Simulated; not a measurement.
Input file for the program:

Input:
```yaml
crystal:
  lattice:
    - [1.3553678037, 0.7825219663, 8.917738342]
    - [-1.3553678037, 0.7825219663, 8.917738342]
    - [0.0, -1.5650439327, 8.917738342]
  atoms:
    - { symbol: V, position: [0.0, 0.0, 0.0] }
    - { symbol: Pt, position: [0.2557544568, 0.2557544568, 0.2557544568] }
    - { symbol: Pt, position: [0.7442455432, 0.7442455432, 0.7442455432] }
    - { symbol: Pt, position: [0.5, 0.5, 0.5] }
kpoints:
  mp_grid: { grid: [17, 17, 17] }
basis: { xc_grid: 2 }
hamiltonian:
  xc: lda
  pseudopotentials: { kind: paw }
scf:
  occupations: { method: gaussian, width: 0.1 }
relax:
  f_tol: 0.002
  max_steps: 60
  cell: { stress_tol: 0.015 }
output: { eigenvalues: true }
```

Output (shortened):

```
basis.fft_grid_basis auto: the FFT boxes are laid along the combinations [[1, 0, -1], [0, 1, -1], [0, 0, 1]] of the cell's own vectors, 2.711, 2.711 and 9.054 …
Pseudopotential: V, paw, valence charge 13
Pseudopotential: Pt, paw, valence charge 18
Functional definition: SPW92
Crystal: 4 atoms, lattice volume = 56.749 Å³
Basis set: ecut = 420 eV, 1121 PW (Γ), FFT grids on a1−a3, a2−a3, a3, exchange–correlation on 40×40×128 points (8 copies of the dense FFT grid, shifted against one another)
Bands: 41, of which v1, the nominal top of the filled ones, is band 34 counted from 1 (33 counted from 0)
Symmetry: 12 space group operations
Space group: R-3m (ITA 166), of the structure as read, at distance tolerance 3.8e-5 Å
k-points: 489 of 4913
SCF 1 converged in 7 iterations: F = -39596.748112 eV  dr2 = 7.98e-8
relax step   1: F+E_penalty+E_count = -39596.74811235 eV  Δ(F+E_penalty+E_count) = +0.000e0 eV  max|allowed force component| = 4.045e-2 eV/Å  Δτ_max = 0.0000 Å  P = -0.001 GPa  Ω = 56.749 Å³  (7 SCF iters, dr2 threshold 1.00e-7 eV, accepted)
Crystal: 4 atoms, lattice volume = 56.807 Å³
Basis set: ecut = 420 eV, 1133 PW (Γ), FFT grids on a1−a3, a2−a3, a3, exchange–correlation on 40×40×128 points (8 copies of the dense FFT grid, shifted against one another)
SCF 2 converged in 6 iterations: F = -39596.748147 eV  dr2 = 1.13e-8
relax step   2: F+E_penalty+E_count = -39596.74814692 eV  Δ(F+E_penalty+E_count) = -3.458e-5 eV  max|allowed force component| = 2.394e-2 eV/Å  Δτ_max = 0.0045 Å  P = -0.210 GPa  Ω = 56.807 Å³  energy of the carried Pulay correction = -2.155e-5 eV  (6 SCF …
Crystal: 4 atoms, lattice volume = 56.752 Å³
SCF 3 converged in 6 iterations: F = -39596.748245 eV  dr2 = 7.35e-9
relax step   3: F+E_penalty+E_count = -39596.74824483 eV  Δ(F+E_penalty+E_count) = -9.790e-5 eV  max|allowed force component| = 1.822e-3 eV/Å  Δτ_max = 0.0018 Å  P = +0.037 GPa  Ω = 56.752 Å³  energy of the carried Pulay correction = -1.015e-6 eV  (6 SCF …
Crystal: 4 atoms, lattice volume = 56.759 Å³
SCF 4 converged in 6 iterations: F = -39596.748243 eV  dr2 = 1.47e-10
relax step   4: F+E_penalty+E_count = -39596.74824327 eV  Δ(F+E_penalty+E_count) = +1.555e-6 eV  max|allowed force component| = 3.001e-4 eV/Å  Δτ_max = 0.0001 Å  P = -0.001 GPa  Ω = 56.759 Å³  energy of the carried Pulay correction = -3.562e-6 eV  (6 SCF …
Crystal: 4 atoms, lattice volume = 56.759 Å³
SCF 5 converged in 9 iterations: F = -39596.748248 eV  dr2 = 9.21e-15
relax step   5: F+E_penalty+E_count = -39596.74824756 eV  Δ(F+E_penalty+E_count) = -4.291e-6 eV  max|allowed force component| = 2.967e-4 eV/Å  Δτ_max = 0.0000 Å  P = -0.001 GPa  Ω = 56.759 Å³  stress off target by 1.31e-2 GPa  SCF on the basis re-selected at …
SCF converged after 9 iterations
Stability not checked: this state was not tested for a lower state beside it, because too few of the mixer's solves of this state at the end of the SCF gave a …
Free energy (F): -39596.748248 eV
Harris-Foulkes:  -39596.748248 eV  (|F-HF|=2.18e-11)
Internal energy: -39596.731957 eV  (E = F + TS)
E sigma→0 (E₀):  -39596.740102 eV
Entropy (-TS):   -0.016291 eV (-4.073 meV/atom)
Fermi energy:    22.690391 eV
--- Per-component energies (eV) ---
  E_band       = -516.367079
  E_kinetic    = 2257.229772
  E_local      = -5242.772557  (includes V_loc(G=0)·N_el)
  E_nonlocal   = 577.601723
  E_hartree    = 2026.453279
  E_xc         = -914.130715
  E_vxc        = -1077.813787  (∫ρ·V_xc dr)
  E_paw        = -28594.358041  (= ΣΔE_a)
  E_vpaw       = -1083.519566  (= ΣTr[D̂ρ^β])
  E_aug_tail   = 0.000777  (compensation charges beyond the density's cutoff)
  E_ewald      = -9708.493952
  E_core_change = 1.737758  (= ΣΔE_core)
  E_smearing   = -0.016291  (= −TS)
  E_closure    =  0.000000  (closes the sum)
  Σ components = -39596.748248   (vs F -39596.748248, Δ=0.00e0)
--- Forces (eV/Å), atoms counted from 1 ---
  atom   1  V      0.00000000     0.00000000     0.00000000
  atom   2  Pt     0.00000000     0.00000000     0.00029673
  atom   3  Pt     0.00000000     0.00000000    -0.00029673
  atom   4  Pt     0.00000000     0.00000000     0.00000000
  max |Σ_I F_I| component: 0.0 eV/Å
--- Stress (GPa, compression-positive) ---
        0.004981       0.000000       0.000000
        0.000000       0.004981       0.000000
        0.000000       0.000000      -0.013120
  P = ⅓ Tr σ = -0.0011 GPa (-0.011 kbar)
--- Band table (eV; the first three rows and the last of 489) ---
  k-point 0: bands = ["-76.3988", "-76.3987", "-75.8877", "-41.1094", "-30.6162", "-30.5865", "-30.2693", "-30.2693", "-30.2687", "-30.2687", "-29.8576", "-29.8576", "-29.8539", "-15.3844", "-14.8902", "-14.8902", "12.4204", "13.8393", "14.5642", "16.5500", …
  k-point 1: bands = ["-76.3978", "-76.3977", "-75.8866", "-41.1058", "-30.6133", "-30.5848", "-30.2852", "-30.2850", "-30.2732", "-30.2726", "-29.8733", "-29.8614", "-29.8522", "-15.3813", "-14.9115", "-14.8951", "12.5554", "13.9722", "14.6949", "16.6252", …
  k-point 2: bands = ["-76.3948", "-76.3947", "-75.8837", "-41.0953", "-30.6053", "-30.5801", "-30.3318", "-30.3305", "-30.2844", "-30.2838", "-29.9182", "-29.8724", "-29.8474", "-15.3724", "-14.9722", "-14.9090", "12.9471", "14.3504", "15.0646", "16.8245", …
  k-point 488: bands = ["-76.3978", "-76.3977", "-75.8866", "-41.1058", "-30.6061", "-30.5923", "-30.2853", "-30.2850", "-30.2732", "-30.2726", "-29.8733", "-29.8614", "-29.8520", "-15.3813", "-14.9115", "-14.8951", "12.8669", "13.3837", "14.8533", "16.4889", …
--- Relaxed structure (4 steps of the walk, 4 accepted, 1 SCFs on fresh bases) ---
  F+E_penalty+E_count = -39596.74824756 eV   max|allowed force component| = 2.967e-4 eV/Å   (the final SCF, on the basis selected at the relaxed cell)
  cell:  # Å, volume = 56.7588 Å³
    - [1.3557848644272041, 0.7827627564236083, 8.913763362089883]
    - [-1.3557848644272041, 0.7827627564236083, 8.913763362089883]
    - [0.0, -1.565525512897193, 8.913763362085493]
  atoms:
    - { symbol: V, position: [0.0, 0.0, 0.0] }
    - { symbol: Pt, position: [0.2558509501950866, 0.2558509501950866, 0.2558509501950865] }
    - { symbol: Pt, position: [0.7441490498049133, 0.7441490498049133, 0.7441490498049133] }
    - { symbol: Pt, position: [0.5, 0.5, 0.49999999999999994] }
```

Cost: about 3 core-minutes (a rough figure) on shared cores.

The first step of the workflow began from a Materials Project structure, measured or hypothetical; the Crystallography Open Database copy checked does not list it. COD files the formula under space group No. 139, 221. Whether it is the stable phase at ambient conditions was not checked. The cell was relaxed with LDA under the symmetry of its start; its stability against distortions is not shown here. No spin polarisation was allowed. Scalar-relativistic: spin–orbit coupling is off unless named, which matters more the heavier the elements.

Potentials: the later of the program's two PAW sets.

The program is a plane-wave DFT code.
